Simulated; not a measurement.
ThH (rocksalt structure)

Level of theory: DFT, PBE, scalar-relativistic, no spin polarisation; plane waves to 420 eV with PAW datasets, Γ-centred 12×12×12 mesh, 0.05 eV Gaussian smearing. The datasets are the program's generated set soft_2.

```cif
data_structure
_symmetry_space_group_name_H-M 'P 1'
_symmetry_Int_Tables_number 1
_cell_length_a 3.6618
_cell_length_b 3.6618
_cell_length_c 3.6618
_cell_angle_alpha 60.000
_cell_angle_beta 60.000
_cell_angle_gamma 60.000
_cell_volume 34.72
loop_
_atom_site_label
_atom_site_type_symbol
_atom_site_fract_x
_atom_site_fract_y
_atom_site_fract_z
_atom_site_occupancy
Th1 Th 0.50000 0.50000 0.50000 1
H1 H 0.00000 0.00000 0.00000 1
```

The start was a prototype's sites filled with these elements, not a measured cell.

The cell above was scaled in volume, its shape and atoms being fixed by the lattice's symmetry. Energies are counted from the cell above.

| V (Å³/atom) | ΔE (meV/atom) | P (GPa) |
| --- | --- | --- |
| 16.41 | 14.3 | 5.0 |
| 16.67 | 7.4 | 3.5 |
| 17.01 | 1.8 | 1.7 |
| 17.36 | 0.0 | 0.0 |
| 17.71 | 1.8 | -1.5 |
| 18.05 | 6.7 | -2.9 |
| 18.58 | 19.3 | -4.7 |
| 19.10 | ? | ? |

(1) Fill in the withheld row.

(2) What do the points give for the equilibrium volume, the bulk modulus and its pressure derivative (third-order Birch–Murnaghan)?

Answers:

(1) ΔE (meV/atom): 37.4, P (GPa): -6.3.

(2) V0 = 17.35 Å³/atom, B0 = 81 GPa, B0′ = 4.0.

B0·V0 = 80.5 GPa × 17.35 Å³ = 8.72 eV/atom sets the scale: near the minimum ΔE ≈ ½ B0 V0 x², with x = V/V0 − 1, and a pressure of 0.8 GPa squeezes the volume by about 1 %. At the ends of the curve: x = −5.5 % predicts 13.0 meV/atom and the run gives 14.3; x = +10.0 % predicts 43.9 meV/atom and the run gives 37.4. The curve is steeper than the parabola on the compressed side and flatter on the expanded side: the bulk modulus rises with pressure.

For elements this heavy, spin–orbit coupling would shift levels and gaps; it isn't included here. The cell is a metal with an odd number of electrons, and spin polarisation wasn't tried.

Cost: 8 of the runs behind this (PBE single point; inputs of 2 atoms) took 1.4 to 10 s of wall time each (median 1.6 s), on 2 threads (processor not recorded). The program was a development build.
